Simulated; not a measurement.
Monolayer Ru (flat triangular-type, P6/mmm in the vacuum cell, 1 atoms) under equal strain ε along x and y, atoms relaxed, the unnamed program at the PBE level (PAW). Strained cells keep size and symmetry, so buckling is not allowed; words on stability below refer to the unstrained layer.

```
ε (%)  tension xx (N/m)
-----  ----------------
-4               -10.99
-2                -4.68
0                  0.00
2                     ?
4                  5.63
```

**Question.** Fit the shown tensions and predict the withheld one.

**Answer.** A parabola gives σ = 0.06 + 207.2ε + (-1708)ε² N/m, whose slope estimates C11 + C12. At ε = 0.02 that is 3.52 N/m. The run itself gave 3.23 N/m.

The layer was typed in or built on a layer type; whether it exists free-standing was not checked. It is flat by the symmetry kept. The PBE relaxation kept the symmetry of its start; its stability against distortions is not shown here. Spin order of the final state: ferromagnetic, chosen from 2 collinear starts compared on coarse meshes (ties went to the first, and starts can fall back to one state), not a proven ground state.

Potentials: the later of the program's two PAW sets.
